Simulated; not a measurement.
A: TiHg (space group P4/mmm), a = b = 2.963 Å, c = 4.063 Å, α = β = γ = 90.00°
B: CrCuO$_{2}$ (delafossite type, space group R-3m), a = 2.9638 Å, b = 2.9638 Å, c = 16.9204 Å, α = 90.00°, β = 90.00°, γ = 120.00°
C: SnP3 (space group R-3m), a = b = 7.3817 Å, c = 10.2805 Å, α = β = 90.00°, γ = 120.00°
D: YTe (space group P-6m2), a = b = 4.045 Å, c = 3.999 Å, α = β = 90.00°, γ = 120.00°
E: CoSn (CoSn type, space group P6/mmm), a = b = 5.2178 Å, c = 4.1725 Å, α = β = 90.00°, γ = 120.00°

Scan: energy against volume (even scaling of the relaxed cell, symmetry kept). All come from one method, each on a k mesh of its own. All were relaxed with their symmetry unable to fall. CoSn is run without spin polarisation. CrCuO2 is run spin-polarised and with no Hubbard U. Relaxed CrCuO2 ends ferromagnetic. Spin-orbit coupling is left out. This structure of YTe comes from the Materials Project and wasn't matched to a measured cell, so whether it has been observed is unchecked; the measured ambient cells at hand have space group No. 225. TiHg is run without spin polarisation. YTe is run without spin polarisation. The magnetic order is the one the run started from; other orders were not tried. (This holds for the magnetic or f-shell members.)

Question: Rank these by bulk modulus at fixed cell shape (fitted) (highest first), as PBEsol (plane waves to 420 eV, PAW, scalar-relativistic) gives it.

Answer: B (190 GPa), E (146 GPa), A (124 GPa), D (67.3 GPa), C (54.1 GPa)

(A scan under strain: stresses follow from slopes of the energy per volume, elastic moduli from its curvatures.)
